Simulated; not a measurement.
MgCdTe2 (chalcopyrite, I-42d) at seven volumes, LDA (plane waves, PAW), shape and atoms relaxed at each. One row is withheld.

```
V (Å³/atom)  P (GPa)  gap on the k-mesh (eV)
-----------  -------  ----------------------
29.648          4.88                    1.88
30.626          2.98                    1.75
31.603          1.37                    1.62
32.580          0.00                    1.51
33.558         -1.16                    1.39
34.535         -2.15                    1.29
35.513             ?                       ?
```

Fit the shown pressures and predict the withheld one.

P = (3/2)B₀(x^(7/2) − x^(5/2))[1 + (3/4)(B′ − 4)(x − 1)] with x = (V₀/V)^(2/3). Least squares on the six rows gives V₀ = 32.582 Å³/atom, B₀ = 42.0 GPa, B′ = 4.41. At V = 35.513, x = 0.9442 and P = -2.99 GPa. The run itself gave -2.99 GPa.

Do the same for the gap.

A parabola in y = ln(V/V₀) gives E_g = 1.51 + (-3.8)y + (2)y² eV; at y = 0.0861 that is 1.19 eV. The run gave 1.19 eV.

The workflow started from a Materials Project entry (that database holds measured and hypothetical structures alike); the Crystallography Open Database copy checked does not list it. Whether it is the stable phase at ambient conditions was not checked. The cell was relaxed with LDA under the symmetry of its start; of distortions, only those at the zone centre were tested. Scalar-relativistic: spin–orbit coupling is off unless named, which matters more the heavier the elements.

Potentials: the later of the program's two PAW sets.
